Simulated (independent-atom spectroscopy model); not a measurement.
X-ray reflectivity of Cr / MgO

Model calculation of the specular X-ray reflectivity by Parratt recursion with Névot-Croce roughness and Henke factors; no beam divergence or background; θ is the grazing angle of incidence, not 2θ. Photon energy 6930.3 eV; layers from the top.

| layer | density (g/cm³) | thickness (nm) | roughness of its top (nm) |
| --- | --- | --- | --- |
| Cr | 6.11 | 8.03 | 0.84 |
| MgO | 3.58 | substrate | 0.13 |

```tsv
θ (°)	log₁₀ R
0.1	-0.03
0.15	-0.05
0.2	-0.07
0.25	-0.10
0.3	-0.16
0.35	-0.41
0.4	-0.62
0.45	-0.83
0.5	-1.07
0.55	-1.35
0.6	-1.66
0.65	-2.04
0.7	-2.46
0.75	-2.88
0.8	-3.02
0.85	-2.92
0.9	-2.83
0.95	-2.80
1	-2.84
1.05	-2.92
1.1	-3.06
1.15	-3.26
1.2	-3.53
1.25	-3.91
1.3	-4.49
1.35	-5.60
1.4	-4.97
1.45	-4.45
1.5	-4.23
1.55	-4.13
1.6	-4.11
1.65	-4.15
1.7	-4.25
1.75	-4.40
1.8	-4.60
1.85	-4.86
1.9	-5.16
1.95	-5.39
2	-5.39
2.05	-5.25
```

The reflectivity stays below one half from 0.35° on. Away from its ends the grid shows 3 minima deeper than 0.02 in log₁₀ R, and log₁₀ R is -5.3 at 2.05°.
